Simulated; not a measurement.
With PBEsol (plane waves, PAW), HfO2 in the fluorite structure (Fm-3m) relaxes to a = 5.045 Å. Hf has 8 nearest neighbours from 2.18 Å (cubic); O has 4 nearest neighbours from 2.18 Å (tetrahedral). Against the elements it lies at -3.45 eV/atom, with no fitted shifts.

The Kohn–Sham gap is 3.69 eV (direct). The valence maximum lies at X and the conduction minimum at X (3 equivalent valleys). The screened hybrid HSE06 puts the gap at 5.43 eV. Gap from PBEsol with spin–orbit coupling: 3.69 eV. The electron mass is 0.70, 0.70, 1.1 mₑ (principal values). The hole mass is 0.28, 3.0, 3.0 mₑ (principal values).

The bulk modulus is 2640 kbar. The relaxed-ion elastic constants in GPa are C11 = 576, C12 = 109, C44 = 69.8. The elastic constants imply a Debye temperature near 493 K. Perturbation theory gives ε∞ = 5.38. Born charges are Hf +5.56, O -2.78 e.

This is a known high-temperature phase of the composition, computed here at zero pressure and temperature. The PBEsol relaxation kept the symmetry of its start; whether a distortion lowers the energy is not shown. No spin polarisation was allowed. The references are the lowest solids computed at this level, not always the standard phases (solids in place of the gases). Spin–orbit coupling is left out wherever it is not named.

Potentials: the earlier of the program's two PAW sets. The files were generated under PBE; for other functionals the program regenerates the frozen cores, and for LDA and PBEsol the local potential too.
